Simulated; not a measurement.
# YbSi2Pt2, a cell with some sites substituted

```
Pt Si Yb
1.0
     0.01584    4.10971   -0.07480
     4.08277    0.01584    0.01362
     2.03269    2.15401   -5.04465
Pt Si Yb
2 2 1
Direct
  0.72393 0.22355 0.52338
  0.25946 0.76093 0.50519
  0.35265 0.36253 0.25708
  0.61795 0.61348 0.75901
  0.98694 0.99721 0.01083
```

Level: PBE, collinear spin; 420 eV; 5×5×4 (shifted by 0, 0, 0.5 steps) mesh; cold occupations (width 0.0265 eV); the program, fixed geometry.

The state carries no moments; the state need not be the lowest.

Problem. Metal or insulator?

Solution. It is a metal, with about 5.1 states/eV a cell as the mean within 0.25 eV of the Fermi level, mostly Yb f (49 %), Pt d (17 %) and Si p (17 %).

Problem. Which atom feels the largest force, and which way?

Solution. The largest is on Si4: 1.82 eV/Å, components (-0.24, 0.15, -1.80). It makes 128° with the line to a nearest neighbour, Pt1 at 2.34 Å.

Problem. Is it stable against the elements?

Solution. -0.87 eV an atom against the elements' usual phases (free molecules for gases, crystals otherwise, with no correction for O₂ or N₂), so it is bound against them; other compounds may still compete. Relaxing would lower it.

Problem. Is the cell too large or too small?

Solution. The pressure is 8.6 GPa (compression positive), so with the atoms held at these fractions the cell would first expand; the forces are large, so a full relaxation may end otherwise. The principal stresses 2.6, 10.3, 13.0 GPa differ, so its shape would change too.

Origin: a cell with some sites substituted, so it need not be a known compound. Caveats: the input typed no starting moments; the k mesh is coarse if the cell is a metal; atoms or cell far from equilibrium; f levels without a U or exact exchange are poorly placed.

Timing: the run behind this (5 atoms in its input) took 13 s of wall time on one thread (processor not recorded). The program was a development build.
